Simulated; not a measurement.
A geometry of FeNi away from equilibrium: the start of the relaxation of a relaxed FeNi cell, doubled along one cell vector, shaken by Gaussian noise of σ = 0.08 Å a coordinate. Computed with PBEsol (plane waves to 420 eV, PAW, scalar-relativistic). Γ-centred k-mesh 8×15×4 on the run's cell (coarser than for final values), Fermi–Dirac smearing 0.05 eV.

```xyz
8
Lattice="4.9441 0.0000 0.0000 -1.2360 2.1408 0.0000 0.0000 0.0000 8.1303" Properties=species:S:1:pos:R:3 pbc="T T T"
Fe     1.2158     0.5918     1.9929
Fe     3.6399     0.9191     1.9701
Fe    -0.0631     1.4374     6.1310
Fe     2.5043     1.5194     6.0134
Ni     0.0861    -0.1462     4.2070
Ni     2.4705    -0.0010     4.1341
Ni     0.0798    -0.0382     0.1272
Ni     2.4059    -0.0557    -0.0526
```
Spin-polarised start, with parallel moments on Fe.

### Question
Predict the force on each atom, in eV/Å.

### Answer
```json
[
 {"atom": "Fe1", "Fx": "0.93", "Fy": "1.55", "Fz": "1.16"},
 {"atom": "Fe2", "Fx": "-0.77", "Fy": "-2.11", "Fz": "1.59"},
 {"atom": "Fe3", "Fx": "1.18", "Fy": "0.22", "Fz": "0.53"},
 {"atom": "Fe4", "Fx": "-1.14", "Fy": "-0.82", "Fz": "1.61"},
 {"atom": "Ni5", "Fx": "-0.15", "Fy": "0.95", "Fz": "-1.75"},
 {"atom": "Ni6", "Fx": "0.03", "Fy": "-0.41", "Fz": "-1.00"},
 {"atom": "Ni7", "Fx": "-1.33", "Fy": "0.15", "Fz": "-2.18"},
 {"atom": "Ni8", "Fx": "1.24", "Fy": "0.47", "Fz": "0.04"}
]
```

### Question
What is the pressure?

### Answer
+5.4 GPa, compression positive.

Spin state reached: ferromagnetic (net 1.55 μB/atom), from parallel starting moments; other spin orders were not run from this start.

The end of the path is a generated cell of FeNi: the first start was made by placing the elements on the sites of a structure type, and the end was not matched to a known phase here, so it may be hypothetical.
